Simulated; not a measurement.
Consider the following.

MoSe2:
```cif
data_Mo2Se4
_chemical_formula_sum 'Mo2 Se4'
_space_group_name_H-M_alt 'P 1'
_space_group_IT_number 1
_cell_length_a 3.30774
_cell_length_b 3.30774
_cell_length_c 13.16883
_cell_angle_alpha 90.000
_cell_angle_beta 90.000
_cell_angle_gamma 120.000
loop_
_space_group_symop_operation_xyz
  'x, y, z'
loop_
_atom_site_label
_atom_site_type_symbol
_atom_site_fract_x
_atom_site_fract_y
_atom_site_fract_z
_atom_site_occupancy
Mo1 Mo 0.66667 0.33333 0.25000 1
Mo2 Mo 0.33333 0.66667 0.75000 1
Se1 Se 0.33333 0.66667 0.37570 1
Se2 Se 0.66667 0.33333 0.62430 1
Se3 Se 0.66667 0.33333 0.87570 1
Se4 Se 0.33333 0.66667 0.12430 1
```

This is the r²SCAN+D4-relaxed structure.

Task: All from r²SCAN+D4 in a plane-wave PAW code, unless another level is named. Give the electron effective mass.

Result: 0.51, 0.55, 0.80 mₑ (principal values).

Task: And the smallest direct gap on the standard path?

Result: 1.49 eV.

Task: Predict the hole effective mass.

Result: 0.86, 0.86, 1.1 mₑ (principal values).

Task: Predict the conduction-band minimum.

Result: on the K–Γ line, 45 % of the way from K (6 equivalent valleys).

Space group P6_3/mmc. The r²SCAN+D4 relaxation kept the symmetry of its start. The run is not spin-polarised. Spin–orbit coupling is left out wherever it is not named.

Potentials: the later of the program's two PAW sets.
